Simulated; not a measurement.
A run. Input:

Input:
```yaml
crystal:
  lattice:
    - [-2.3756236553, 2.3756236553, 2.3756236553]
    - [2.3756236553, -2.3756236553, 2.3756236553]
    - [2.3756236553, 2.3756236553, -2.3756236553]
  atoms:
    - { symbol: Ba, position: [0.0, 0.0, 0.0] }
kpoints:
  mp_grid: { grid: [12, 12, 12] }
basis: { xc_grid: 2 }
hamiltonian:
  xc: lda
  pseudopotentials: { kind: paw }
scf:
  occupations: { method: gaussian, width: 0.1 }
relax:
  f_tol: 0.01
  max_steps: 60
  cell: { stress_tol: 0.004 }
output: { eigenvalues: true }
```

Output (shortened):

```
Pseudopotential: Ba, paw, valence charge 10
Functional definition: SPW92
Crystal: 1 atoms, lattice volume = 53.628 Å³
Basis set: ecut = 420 eV, 1055 PW (Γ), exchange–correlation on 60×60×60 points (8 copies of the dense FFT grid, shifted against one another)
Bands: 9, of which v1, the nominal top of the filled ones, is band 5 counted from 1 (4 counted from 0)
Symmetry: 48 space group operations
Space group: Im-3m (ITA 229), of the structure as read, at distance tolerance 3.8e-5 Å
k-points: 72 of 1728
SCF iter   1: F=—  HF=-5779.585857 eV  |F-HF|=—  |Δ(HF+E_count)|=         —  Δρ=3.45e-3  dr2=3.34e-3  ethr=1.77e-3  ⟨swp⟩=7.6  Hψ=6374  notcnv=0
preconditioner: auto → Kerker (q_TF=auto, 2.062 Å⁻¹)
SCF iter   2: F=—  HF=-5779.585347 eV  |F-HF|=—  |Δ(HF+E_count)|=   5.10e-4  Δρ=1.91e-3  dr2=1.12e-3  ethr=3.34e-5  ⟨swp⟩=2.1  Hψ=1448  notcnv=0
SCF iter   3: F=—  HF=-5779.585231 eV  |F-HF|=—  |Δ(HF+E_count)|=   1.16e-4  Δρ=2.81e-4  dr2=4.36e-5  ethr=1.12e-5  ⟨swp⟩=1.8  Hψ=945  notcnv=0
SCF iter   4: F=—  HF=-5779.585239 eV  |F-HF|=—  |Δ(HF+E_count)|=   7.61e-6  Δρ=5.45e-5  dr2=1.75e-6  ethr=4.36e-7  ⟨swp⟩=1.3  Hψ=678  notcnv=0
iter 5 did not close the SCF: its close was put off for the readings that it lacked (scf_convergence_deferred on its scf_iter line)
SCF iter   5: F=-5779.585239 eV  HF=-5779.585239 eV  |F-HF|=2.74e-9  |Δ(HF+E_count)|=   5.78e-7  Δρ=7.03e-6  dr2=2.13e-8  ethr=1.75e-8  ⟨swp⟩=2.2  Hψ=942  notcnv=0
SCF iter   6: F=-5779.585239 eV  HF=-5779.585239 eV  |F-HF|=8.13e-10  |Δ(HF+E_count)|=  8.06e-10  Δρ=1.36e-6  dr2=1.61e-9  ethr=2.13e-10  ⟨swp⟩=3.1  Hψ=2556  notcnv=0
SCF 1 converged in 6 iterations: F = -5779.585239 eV  dr2 = 1.61e-9
relax step   1: F+E_penalty+E_count = -5779.58523929 eV  Δ(F+E_penalty+E_count) = +0.000e0 eV  max|allowed force component| = 0.000e0 eV/Å  Δτ_max = 0.0000 Å  P = +0.001 GPa  Ω = 53.628 Å³  (6 SCF iters, dr2 threshold 1.00e-7 eV, accepted)
Crystal: 1 atoms, lattice volume = 53.628 Å³
iter 1 solved again at ethr=1.04e-7 eV; its pass at ethr=3.10e-3 eV (dr2=1.04e-5 eV) is discarded
SCF iter   1: F=—  HF=-5779.585239 eV  |F-HF|=—  |Δ(HF+E_count)|=         —  Δρ=1.37e-6  dr2=1.55e-9  ethr=1.04e-7  ⟨swp⟩=3.3  Hψ=8371  notcnv=0
preconditioner: auto → Kerker (q_TF=auto, 2.062 Å⁻¹)
SCF iter   2: F=—  HF=-5779.585239 eV  |F-HF|=—  |Δ(HF+E_count)|=   1.30e-7  Δρ=8.85e-7  dr2=7.33e-10  ethr=1.55e-11  ⟨swp⟩=2.9  Hψ=1221  notcnv=0
SCF iter   3: F=—  HF=-5779.585239 eV  |F-HF|=—  |Δ(HF+E_count)|=  2.04e-10  Δρ=1.25e-7  dr2=1.01e-11  ethr=7.33e-12  ⟨swp⟩=2.5  Hψ=980  notcnv=0
SCF iter   4: F=—  HF=-5779.585239 eV  |F-HF|=—  |Δ(HF+E_count)|=    0.00e0  Δρ=3.47e-8  dr2=7.01e-13  ethr=1.01e-13 (applied; sched 1.00e-12)  ⟨swp⟩=1.3  Hψ=715  notcnv=0
SCF iter   5: F=-5779.585239 eV  HF=-5779.585239 eV  |F-HF|=4.55e-12  |Δ(HF+E_count)|=  9.09e-13  Δρ=6.73e-9  dr2=2.18e-14  ethr=1.00e-12  ⟨swp⟩=5.1  Hψ=2803  notcnv=0
SCF 2 converged in 5 iterations: F = -5779.585239 eV  dr2 = 2.18e-14
relax step   2: F+E_penalty+E_count = -5779.58523929 eV  Δ(F+E_penalty+E_count) = -3.492e-10 eV  max|allowed force component| = 0.000e0 eV/Å  Δτ_max = 0.0000 Å  P = +0.001 GPa  Ω = 53.628 Å³  stress off target by 8.68e-4 GPa  SCF on the basis re-selected at …
basis re-selected at this cell: Δ(F+E_penalty+E_count) = -3.492e-10 eV, ΔP =  0.000 GPa vs the last step
SCF converged after 5 iterations
Stability not checked: this state was not tested for a lower state beside it, because too few of the mixer's solves of this state at the end of the SCF gave a …
Free energy (F): -5779.585239 eV
Harris-Foulkes:  -5779.585239 eV  (|F-HF|=4.55e-12)
Internal energy: -5779.579520 eV  (E = F + TS)
E sigma→0 (E₀):  -5779.582380 eV
Entropy (-TS):   -0.005719 eV (-5.719 meV/atom)
Fermi energy:    6.883806 eV
--- Per-component energies (eV) ---
  E_band       = -72.229341
  E_kinetic    = 167.641364
  E_local      = -338.711513  (includes V_loc(G=0)·N_el)
  E_nonlocal   = 60.445415
  E_hartree    = 105.744102
  E_xc         = -165.711641
  E_vxc        = -134.366813  (∫ρ·V_xc dr)
  E_paw        = -5057.796978  (= ΣΔE_a)
  E_vpaw       = -38.725996  (= ΣTr[D̂ρ^β])
  E_aug_tail   = -0.000002  (compensation charges beyond the density's cutoff)
  E_ewald      = -551.472782
  E_core_change = 0.282516  (= ΣΔE_core)
  E_smearing   = -0.005719  (= −TS)
  E_closure    = 0.000000  (closes the sum)
  Σ components = -5779.585239   (vs F -5779.585239, Δ=0.00e0)
  [band-id]    e_kinetic+e_local+e_nonlocal+2·e_hartree+e_vxc+e_vpaw+e_augmentation_tail = -72.229342   (vs E_band -72.229341, Δ=-6.19e-7)
--- Forces (eV/Å), atoms counted from 1 ---
  atom   1  Ba     0.00000000     0.00000000     0.00000000
  max |Σ_I F_I| component: 0.0 eV/Å
--- Stress (GPa, compression-positive) ---
        0.000868       0.000000       0.000000
        0.000000       0.000868       0.000000
        0.000000       0.000000       0.000868
  P = ⅓ Tr σ = 0.0009 GPa (0.009 kbar)
--- Band table (eV; the first three rows and the last of 72) ---
  k-point 0: bands = ["-21.7754", "-6.5323", "-6.5323", "-6.5323", "4.0753", "8.8384", "8.8384", "8.8384", "10.5337"]
  k-point 1: bands = ["-21.7697", "-6.5896", "-6.5492", "-6.5328", "4.2350", "8.7006", "8.7603", "8.9889", "10.2515"]
  k-point 2: bands = ["-21.7540", "-6.7414", "-6.5948", "-6.5343", "4.6712", "8.3839", "8.4613", "9.4300", "10.0543"]
  k-point 71: bands = ["-21.6264", "-7.0571", "-7.0571", "-7.0571", "6.1172", "6.1172", "11.5053", "11.5053", "11.5053"]
--- Relaxed structure (1 steps of the walk, 1 accepted, 1 SCFs on fresh bases) ---
  F+E_penalty+E_count = -5779.58523929 eV   max|allowed force component| = 0.000e0 eV/Å   (the final SCF, on the basis selected at the relaxed cell)
  cell:  # Å, volume = 53.6282 Å³
    - [-2.3756236553, 2.3756236553, 2.3756236553]
    - [2.3756236553, -2.3756236553, 2.3756236553]
    - [2.3756236553, 2.3756236553, -2.3756236553]
  atoms:
    - { symbol: Ba, position: [0.0, 0.0, 0.0] }
```

Cost: around 6 core-seconds (rough) on shared cores.

The cell was relaxed with LDA under the symmetry of its start. Scalar-relativistic: spin–orbit coupling is off unless named, which matters more the heavier the elements.

Potentials: the later of the program's two PAW sets.

The program is a plane-wave DFT code.
